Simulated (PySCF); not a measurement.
HOSi⁺ cation (charge +1, singlet, linear H–Si–O, SMILES O=[SiH+]): values from several kinds of calculation

```json
[
 {"quantity": "highest occupied level", "value": "-16.97 eV", "level": "B3LYP/def2-TZVPD, PySCF", "conditions": "[1]"},
 {"quantity": "highest occupied level", "value": "-18.65 eV", "level": "CAM-B3LYP/def2-TZVPD, PySCF", "conditions": "[1]"},
 {"quantity": "highest occupied level", "value": "-15.84 eV", "level": "PBE/def2-TZVPD, PySCF", "conditions": "[1]"},
 {"quantity": "mean static polarisability", "value": "22.0 bohr³", "level": "B3LYP/def2-TZVPD, PySCF", "conditions": "[1]"},
 {"quantity": "mean static polarisability", "value": "21.6 bohr³", "level": "CAM-B3LYP/def2-TZVPD, PySCF", "conditions": "[1]"},
 {"quantity": "mean static polarisability", "value": "22.6 bohr³", "level": "PBE/def2-TZVPD, PySCF", "conditions": "[1]"},
 {"quantity": "orbital gap", "value": "6.64 eV", "level": "B3LYP/def2-TZVPD, PySCF", "conditions": "[1]"},
 {"quantity": "orbital gap", "value": "9.75 eV", "level": "CAM-B3LYP/def2-TZVPD, PySCF", "conditions": "[1]"},
 {"quantity": "orbital gap", "value": "4.85 eV", "level": "PBE/def2-TZVPD, PySCF", "conditions": "[1]"}
]
```

[1] gas phase, geometry PBE0-D3(BJ)/def2-TZVPD.

Levels differ between rows, so values are not all on one footing.
